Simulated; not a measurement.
Memo: Acoustic Bragg mirrors: impedance contrast

An acoustic mirror alternates quarter-wave layers of high and low impedance; the larger the ratio, the fewer layers. bcc W serves as the reference. Each row is paired with the reference. Frequency 5 GHz, 4 pairs, polycrystalline averages.

Methods, by column: density: r²SCAN, relaxed cell; longitudinal speed: r²SCAN, elastic tensor, Hill average.

Model phases, started by placing the elements on a structure type or from a typed cell, with no claim that they are known: ZrO2 (Pbca, oP24), here in the brookite type, not the denser orthorhombic zirconia of the same space group. Runs started from generated or typed cells of the structure named: bcc W; hcp Lu; hcp Tl. Over 15 meV/atom above the lowest phase of their formula at hand: ZrO2 (Pbca, oP24) (60 meV/atom, r²SCAN). Spin–orbit coupling is left out unless named.

Definitions used: Z = ρ v_l; layer = v_l/4f; ratio = larger Z over smaller Z; isolation ≈ 20 × 4 × log₁₀(ratio), up to a constant set by the substrate.

bcc W, the reference, has density 19.20 g/cm³, longitudinal speed 5.28 km/s. That gives Z = 19.20 × 5.28 = 101.38 MRayl; quarter wave: 5.28 km/s/(4 × 5 GHz) = 264 nm; impedance ratio: larger of 101.38/101.38 and its inverse = 1.000; isolation: 20 × 4 × log₁₀(1.000) = 0 dB.

hcp Tl has density 11.29 g/cm³, longitudinal speed 1.85 km/s. That gives Z = 11.29 × 1.85 = 20.89 MRayl; quarter wave: 1.85 km/s/(4 × 5 GHz) = 92.5 nm; impedance ratio: larger of 20.89/101.38 and its inverse = 4.853; isolation: 20 × 4 × log₁₀(4.853) = 55 dB.

ZrO2 (Pbca, oP24) has density 5.11 g/cm³, longitudinal speed 7.34 km/s. By the same steps, impedance 37.51 MRayl, quarter wave 367 nm, impedance ratio 2.703, isolation 35 dB.

hcp Lu has density 10.02 g/cm³, longitudinal speed 2.96 km/s. By the same steps, impedance 29.66 MRayl, quarter wave 148 nm, impedance ratio 3.418, isolation 43 dB.

By impedance ratio (highest first): hcp Tl (4.853 ± 0.15), hcp Lu (3.418 ± 0.11), ZrO2 (Pbca, oP24) (2.703 ± 0.085). The ± follows from allowances picked for this note (density 1 %, longitudinal speed 3 %), carried to first order and added in quadrature, each row's own inputs moving alone; ≈ joins neighbours closer than their two ± added in quadrature.

Decision: hcp Tl comes first by impedance ratio. This holds for the figure and assumptions above, and the caveats below decide whether it survives in a device.

Sputtered films are textured or amorphous and softer than these crystals; shear waves need a mirror of their own. Where several phases of a formula are at hand, those over 0.1 eV/atom above the lowest were not drawn (by r²SCAN where it compared them, else by the largest value; a layered or molecular lowest phase counts only with a dispersion term); other phases could lie lower still. Rows are a sample by related chemistry or structure, familiar materials first, kept where one row at least reaches a ratio of 2.5. Limits of the draw: impedance over 8 MRayl; for moduli and speeds, an anisotropy index under 2.5, no layered crystals; no unfamiliar magnets, and cubic perovskites only if shown or known to be stable. As a rule kept out of such tables: 4f compounds, open-shell compounds run without a Hubbard term, cells found unstable in the tests at hand, cells close to a higher symmetry, and runs set to a pressure or over 12 % in volume from the crystal's fullest run.
